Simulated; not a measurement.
Input deck for the program, then the block of the output on the nuclei.

The cell is a Materials Project structure (computed, not necessarily an observed phase), relaxed with r2SCAN at fixed cell and then changed (atom 11 (S) replaced by Se, ions relaxed).

```yaml
crystal:
  lattice:
    - [5.082141, -3.197539, 0.0]
    - [5.082141, 3.197539, 0.0]
    - [-2.554256, 0.0, 8.241929]
  atoms:
    - { symbol: Na, position: [0.4239444146, 0.8330788692, 0.6079149716] }
    - { symbol: Na, position: [0.1669211308, 0.5760555854, 0.8920850284] }
    - { symbol: Na, position: [0.8330788692, 0.4239444146, 0.1079149716] }
    - { symbol: Na, position: [0.5760555854, 0.1669211308, 0.3920850284] }
    - { symbol: C, position: [0.9049709063, 0.0950290937, 0.75] }
    - { symbol: C, position: [0.0950290937, 0.9049709063, 0.25] }
    - { symbol: S, position: [0.6355090782, 0.3644909218, 0.75] }
    - { symbol: S, position: [0.3644909218, 0.6355090782, 0.25] }
    - { symbol: S, position: [0.9105641461, 0.8277463255, 0.6157193586] }
    - { symbol: S, position: [0.1722536745, 0.0894358539, 0.8842806414] }
    - { symbol: Se, position: [0.0894358539, 0.1722536745, 0.3842806414] }
    - { symbol: S, position: [0.8277463255, 0.9105641461, 0.1157193586] }
kpoints:
  mp_grid: { grid: [5, 5, 4] }
scf:
  occupations: { method: fermi_dirac, width: 0.02 }
hamiltonian:
  xc: r2scan
  pseudopotentials: { kind: paw }
output:
  forces: true
  stress: true
  populations: true
  efg:
    quadrupole_moments_barn: { Na: 0.104, S: -0.0694 }
    contact_densities: true
relax:
  f_tol: 0.02
  max_steps: 60
```

```sh
dft run input.yaml --threads 4 --pin off --max-ram 8192MiB --backend cpu --events-out ev --progress --plain --runs-dir out
```

The run relaxes the ions first, and the block belongs to the relaxed positions.

Of the output, the block on the nuclei alone is shown; the set-up, the SCF iterations, energies, forces and stress are cut. 

```
--- PAW observables at the nuclei: V_zz in 10²¹ V/m², potentials from the cell's mean, atoms counted from 1 ---
  atom   1  Na V_zz =    +0.456354   η = 0.8871   by run symmetry: allowed   C_q = +1.1476 MHz
            electrostatic potential = -975.987553 V   contact ρ = 5892.594523 e/Å³
  atom   2  Na V_zz =    +0.467887   η = 0.8078   by run symmetry: allowed   C_q = +1.1766 MHz
            electrostatic potential = -975.964796 V   contact ρ = 5892.574762 e/Å³
  atom   3  Na V_zz =    +0.497119   η = 0.9795   by run symmetry: allowed   C_q = +1.2501 MHz
            electrostatic potential = -976.033924 V   contact ρ = 5892.676102 e/Å³
  atom   4  Na V_zz =    +0.545097   η = 0.9277   by run symmetry: allowed   C_q = +1.3708 MHz
            electrostatic potential = -976.027756 V   contact ρ = 5892.636979 e/Å³
  atom   5  C  V_zz =    +3.361438   η = 0.0932   by run symmetry: allowed
            electrostatic potential = -407.132859 V   contact ρ = 866.247790 e/Å³
  atom   6  C  V_zz =    +3.363017   η = 0.0904   by run symmetry: allowed
            electrostatic potential = -407.221884 V   contact ρ = 866.497410 e/Å³
  atom   7  S  V_zz =   +19.032269   η = 0.8265   by run symmetry: allowed   C_q = -31.9378 MHz
            electrostatic potential = -1628.773940 V   contact ρ = 19737.230499 e/Å³
  atom   8  S  V_zz =   +18.273210   η = 0.9164   by run symmetry: allowed   C_q = -30.6640 MHz
            electrostatic potential = -1628.721462 V   contact ρ = 19737.505498 e/Å³
  atom   9  S  V_zz =   +18.677084   η = 0.8087   by run symmetry: allowed   C_q = -31.3417 MHz
            electrostatic potential = -1628.759794 V   contact ρ = 19738.202046 e/Å³
  atom  10  S  V_zz =   +18.628496   η = 0.8049   by run symmetry: allowed   C_q = -31.2602 MHz
            electrostatic potential = -1628.753571 V   contact ρ = 19738.194461 e/Å³
  atom  11  Se V_zz =   +46.360668   η = 0.5773   by run symmetry: allowed
            electrostatic potential = -4705.868133 V   contact ρ = 262657.989886 e/Å³
  atom  12  S  V_zz =   +18.107368   η = 0.8840   by run symmetry: allowed   C_q = -30.3857 MHz
            electrostatic potential = -1628.700562 V   contact ρ = 19738.190931 e/Å³
```

The relaxation (6 steps) took 3.9 min of wall time (15 min of CPU time) and 2 GiB at its peak, on 4 threads of Arm Neoverse V1 (aarch64; 8 cores open to the job, memory cap 8.0 GiB, no GPU), a shared host with a load of 0.4 a core.
